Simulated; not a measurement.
Values for one crystal, relaxed and computed with an electronic-structure code at the PBEsol level (PAW); other levels are named.

```yaml
volume_per_atom: 11.05 Å³
electronic_character: metallic (no gap)
Formation energy from the elements (no fitted shifts): -1623 meV/atom
Density of states at the Fermi level: 0.15 states/eV per atom (mean over ±0.08 eV)
mechanical_stability: stable (all eigenvalues of C positive)
Poisson's ratio: 0.20
debye_temperature_from_the_elastic_constants: 842 K
```

**Question.** Which of these materials gives this?
(A) BN, CsCl type
(B) Ti4AlN3, P6_3/mmc (Pearson symbol hP16)
(C) Nb2N, anti-CdI2 type
(D) LaWN3, R-3c (La on 6a, W on 6b, N on 18e)

**Answer.** B, Ti4AlN3, P6_3/mmc (Pearson symbol hP16)

The first step of the workflow began from a Materials Project structure, measured or hypothetical; the Crystallography Open Database files this formula in space group No. 194, but the cells were not matched. Its standing as an ambient phase is unchecked. The cell was relaxed with PBEsol under the symmetry of its start; its stability against distortions is not shown here. No spin polarisation was allowed. As this level gives no gap, shear constants depend on the k-mesh and smearing (Fermi–Dirac, 0.1 eV here). The references are the lowest solids computed at this level, not always the standard phases (solids in place of the gases).

Potentials: the later of the program's two PAW sets.
